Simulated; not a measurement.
## Calculated electric field gradients for NbAlP2SO12

The cell is a computed structure from the Materials Project (it need not be an observed phase), taken as it stands.

Space group Cc (No. 9); a = 14.9290, b = 8.5721, c = 8.8746 Å, β = 124.00°.

| site | Wyckoff | site symmetry | x | y | z |
| --- | --- | --- | --- | --- | --- |
| Al | 4a | 1 | 0.3921 | 0.2521 | 0.9328 |
| Nb | 4a | 1 | 0.6083 | 0.7591 | 0.0817 |
| P5 | 4a | 1 | 0.4852 | 0.9679 | 0.2443 |
| P6 | 4a | 1 | 0.8631 | 0.9052 | 0.2442 |
| S | 4a | 1 | 0.1449 | 0.8809 | 0.2469 |
| O11 | 4a | 1 | 0.4209 | 0.0723 | 0.0802 |
| O12 | 4a | 1 | 0.5491 | 0.3137 | 0.0855 |
| O13 | 4a | 1 | 0.8652 | 0.8719 | 0.0784 |
| O17 | 4a | 1 | 0.5679 | 0.9336 | 0.9179 |
| O18 | 4a | 1 | 0.4610 | 0.6768 | 0.9163 |
| O19 | 4a | 1 | 0.1431 | 0.1333 | 0.9119 |
| O23 | 4a | 1 | 0.4192 | 0.1348 | 0.7839 |
| O24 | 4a | 1 | 0.8623 | 0.9238 | 0.7819 |
| O25 | 4a | 1 | 0.2420 | 0.1884 | 0.7735 |
| O29 | 4a | 1 | 0.5664 | 0.8633 | 0.2253 |
| O30 | 4a | 1 | 0.1492 | 0.0548 | 0.2255 |
| O31 | 4a | 1 | 0.7603 | 0.8236 | 0.2197 |

One atom of each set is listed; the run and its k-mesh use a cell of 34 atoms with edges of 8.61, 8.61, 8.87 Å.

Level of theory: DFT, r2SCAN, plane waves and PAW, scalar-relativistic, 500 eV cutoff, Γ-centred 3×3×3 k-points, Fermi–Dirac smearing 0.02 eV.

V_zz is the principal component of the electric field gradient with the largest magnitude, η = (V_xx − V_yy)/V_zz and C_Q = eQV_zz/h.

²⁷Al: I = 5/2, Q = 146.6 mb; 93Nb: I = 9/2, Q = -320.0 mb; ³³S: I = 3/2, Q = -69.40 mb; O-17: I = 5/2, Q = -25.58 mb. Nuclear quadrupole moments: year-2017 set (Pyykkö).

```json
{"site": "Al", "atoms": "2", "first shell": "6 O at 1.86–2.01 Å", "V_xx, V_yy, V_zz (10²¹ V/m²)": "-1.00, -1.52, 2.52", "η": "0.21", "C_Q (MHz)": "8.94"}
{"site": "Nb", "atoms": "2", "first shell": "6 O at 1.93–2.14 Å", "V_xx, V_yy, V_zz (10²¹ V/m²)": "0.69, 6.45, -7.15", "η": "0.81", "C_Q (MHz)": "55.3"}
{"site": "P5", "atoms": "2", "first shell": "4 O at 1.50–1.59 Å", "V_xx, V_yy, V_zz (10²¹ V/m²)": "1.45, 3.31, -4.76", "η": "0.39", "C_Q (MHz)": "–"}
{"site": "P6", "atoms": "2", "first shell": "4 O at 1.51–1.59 Å", "V_xx, V_yy, V_zz (10²¹ V/m²)": "1.48, 2.79, -4.28", "η": "0.31", "C_Q (MHz)": "–"}
{"site": "S", "atoms": "2", "first shell": "4 O at 1.46–1.51 Å", "V_xx, V_yy, V_zz (10²¹ V/m²)": "0.82, 1.80, -2.62", "η": "0.38", "C_Q (MHz)": "4.39"}
{"site": "O11", "atoms": "2", "first shell": "1 P at 1.51 Å, 1 Al at 1.91 Å, angle 157°", "V_xx, V_yy, V_zz (10²¹ V/m²)": "-5.25, -5.91, 11.17", "η": "0.06", "C_Q (MHz)": "-6.91"}
{"site": "O12", "atoms": "2", "first shell": "1 S at 1.46 Å, 1 Al at 2.01 Å, angle 153°", "V_xx, V_yy, V_zz (10²¹ V/m²)": "-6.98, -8.09, 15.07", "η": "0.07", "C_Q (MHz)": "-9.32"}
{"site": "O13", "atoms": "2", "first shell": "1 P at 1.52 Å, 1 Al at 1.86 Å, angle 155°", "V_xx, V_yy, V_zz (10²¹ V/m²)": "-5.21, -6.02, 11.23", "η": "0.07", "C_Q (MHz)": "-6.94"}
{"site": "O17", "atoms": "2", "first shell": "1 P at 1.58 Å, 1 Nb at 1.93 Å, angle 153°", "V_xx, V_yy, V_zz (10²¹ V/m²)": "-4.42, -5.27, 9.69", "η": "0.09", "C_Q (MHz)": "-5.99"}
{"site": "O18", "atoms": "2", "first shell": "1 P at 1.57 Å, 1 Nb at 1.97 Å, angle 158°", "V_xx, V_yy, V_zz (10²¹ V/m²)": "-4.48, -5.32, 9.80", "η": "0.09", "C_Q (MHz)": "-6.06"}
{"site": "O19", "atoms": "2", "first shell": "1 S at 1.48 Å, 1 Nb at 2.14 Å, angle 152°", "V_xx, V_yy, V_zz (10²¹ V/m²)": "-6.73, -8.28, 15.02", "η": "0.10", "C_Q (MHz)": "-9.29"}
{"site": "O23", "atoms": "2", "first shell": "1 P at 1.50 Å, 1 Al at 1.88 Å, angle 155°", "V_xx, V_yy, V_zz (10²¹ V/m²)": "-5.32, -5.86, 11.18", "η": "0.05", "C_Q (MHz)": "-6.91"}
{"site": "O24", "atoms": "2", "first shell": "1 P at 1.51 Å, 1 Al at 1.87 Å, angle 154°", "V_xx, V_yy, V_zz (10²¹ V/m²)": "-5.13, -6.08, 11.21", "η": "0.09", "C_Q (MHz)": "-6.93"}
{"site": "O25", "atoms": "2", "first shell": "1 S at 1.46 Å, 1 Al at 1.94 Å, angle 150°", "V_xx, V_yy, V_zz (10²¹ V/m²)": "-6.96, -8.11, 15.07", "η": "0.08", "C_Q (MHz)": "-9.32"}
{"site": "O29", "atoms": "2", "first shell": "1 P at 1.59 Å, 1 Nb at 1.93 Å, angle 152°", "V_xx, V_yy, V_zz (10²¹ V/m²)": "-4.41, -5.21, 9.62", "η": "0.08", "C_Q (MHz)": "-5.95"}
{"site": "O30", "atoms": "2", "first shell": "1 S at 1.51 Å, 1 Nb at 2.05 Å, angle 155°", "V_xx, V_yy, V_zz (10²¹ V/m²)": "-6.73, -8.07, 14.80", "η": "0.09", "C_Q (MHz)": "-9.16"}
{"site": "O31", "atoms": "2", "first shell": "1 P at 1.59 Å, 1 Nb at 1.96 Å, angle 154°", "V_xx, V_yy, V_zz (10²¹ V/m²)": "-4.27, -5.25, 9.51", "η": "0.10", "C_Q (MHz)": "-5.88"}
```

At O11, O13, O17, O29 and O31 V_zz points along the shorter of its two bonds, to P (within 7°) in each case. At O12, O19, O25 and O30 V_zz points along the shorter of its two bonds, to S (within 4°) in each case. At O23 and O24 V_zz runs parallel to the line that joins its two neighbours (within 7°) in each case.

P has no stable isotope with a ground-state quadrupole moment in the table, so no C_Q is given.

At this cell the r2SCAN pressure is -6 GPa, so with r2SCAN the cell would shrink if it were relaxed. The entry's cell may itself be off. The largest force is 0.6 eV/Å, so the atoms aren't at the calculated equilibrium and relaxing them would move these values. Without spin–orbit coupling (the program notes it for Nb) the gradients can shift by some per cent, and by up to a factor of two, as the program warns. With these PAW files V_zz is typically within 2 to 3 % of all-electron values, but misses above 10 % occur on Al.

Hardware: 1 thread of Arm Neoverse V2 (aarch64; 8 cores open to the job, memory cap 2.5 GiB, no GPU), a shared host with a load of 0.8 a core. Wall time 4.7 min, CPU time 4.7 min, peak memory 2 GiB.
